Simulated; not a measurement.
# Relaxing CmTlSe₂ in the NaFeO2-type structure

Computed with an electronic-structure code (plane waves, PAW, 420 eV cutoff): PBE+U (U_eff = 4 eV on Cm 5f), scalar-relativistic, collinear spin, 6×6×6 k-mesh, Gaussian smearing of 0.05 eV. The datasets are the program's generated set soft_2.

This is a trial structure made by placing the elements on a prototype's sites, so it needn't be the stable form.

The first cell:

```xyz
4
Lattice="2.2450 1.2961 8.1502 -2.2450 1.2961 8.1502 0.0000 -2.5923 8.1502" Properties=species:S:1:pos:R:3 pbc="T T T"
Tl    0.0000    0.0000   12.2253
Cm    0.0000    0.0000    0.0000
Se    0.0000    0.0000    6.5210
Se    0.0000    0.0000   17.9296
```

Moments typed, the run going on from the state of an earlier one (μB, in the order of the atoms): 0.0, 7.0, 0.0, 0.0.

The first steps of the search for zero pressure:

| run | level | k-mesh | kind | V (Å³/atom) | P (GPa) | gap on the mesh (eV) | largest moment (μB) |
| --- | --- | --- | --- | --- | --- | --- | --- |
| 1 | PBE+U | 6×6×6 | fixed cell | 35.57 | -4.1 | 1.27 | 6.87 |
| 2 | PBE+U | 6×6×6 | shape and atoms relaxed, volume fixed | 35.57 | -3.7 | 1.31 | 6.86 |

(1) At which volume does PBE+U reach zero pressure?

Answer:

(1) About 30.9 Å³/atom, about 13 % under the start.

The steps that followed:

| run | level | k-mesh | kind | V (Å³/atom) | P (GPa) | E − E(final) (meV/atom) | gap on the mesh (eV) | largest moment (μB) |
| --- | --- | --- | --- | --- | --- | --- | --- | --- |
| 3 | PBE+U | 6×6×6 | shape and atoms relaxed, volume fixed | 34.71 | -3.2 | – | 1.33 | 6.86 |
| 4 | PBE+U | 6×6×6 | shape and atoms relaxed, volume fixed | 32.97 | -2.0 | – | 1.19 | 6.84 |
| 5 | PBE+U | 6×6×6 | shape and atoms relaxed, volume fixed | 31.32 | -0.4 | – | 0.96 | 6.83 |
| 6 | PBE+U | 6×6×6 | shape and atoms relaxed, volume fixed | 31.32 | -0.4 | 0.4 | 0.96 | 6.83 |
| 7 | PBE+U | 6×6×6 | shape and atoms relaxed, volume fixed | 31.24 | -0.3 | 0.2 | 0.94 | 6.83 |
| 8 | PBE+U | 6×6×6 | shape and atoms relaxed, volume fixed | 30.94 | 0.1 | 0.0 | 0.90 | 6.82 |

The final structure (symmetry read at 0.01 Å). Symmetry: R-3m, No. 166, trigonal system. Conventional cell: a = 4.287 Å, b = 4.287 Å, c = 23.327 Å, α = 90.00°, β = 90.00°, γ = 120.00°. Tl (site symmetry -3m) has 6 Se at 3.36 Å as nearest neighbours. Cm (site symmetry -3m) has 6 Se at 2.96 Å as nearest neighbours. Se (site symmetry 3m) is surrounded by 3 Cm at 2.96 Å and 3 Tl at 3.36 Å. (Shells end 15 % past the nearest neighbour.)

| atom | site | symmetry | x | y | z |
| --- | --- | --- | --- | --- | --- |
| Tl | 3b | -3m | 0.6667 | 0.3333 | 0.8333 |
| Cm | 3a | -3m | 0.0000 | 0.0000 | 0.0000 |
| Se | 6c | 3m | 0.3333 | 0.6667 | 0.9305 |

- Of 6 converged starts of the open shells, 6 reached the lowest state found.
- Among 6 magnetic starts the lowest energy, to 0.5 meV/atom, came from: antiferromagnetic, doubled cell, propagation vector (0, 0, 1/2); antiferromagnetic, doubled cell, propagation vector (0, 1/2, 1/2). The next state (antiferromagnetic, doubled cell, propagation vector (1/2, 1/2, 1/2)) lies 0.7 meV/atom higher.
- At the final geometry the gap, band path included, is 0.90 eV and the site spin moments are Cm 6.82 μB.
- The equation of state gives B0 = 37 GPa and B0′ = 4.7.
- The runs in the table took roughly 12 core-minutes.

**Reading the result.**

Within 0.6 eV of the edges the projected states are 78 % Se 4p at the top of the valence band and 63 % Cm 6d at the bottom of the conduction band. The lowest excitation takes an electron from Se back to Cm, as in polar semiconductors.

No spin–orbit coupling, a notable omission for heavy elements. The run wasn't fully tested for a lower electronic state. Site moments are of spin, integrated over atomic spheres.
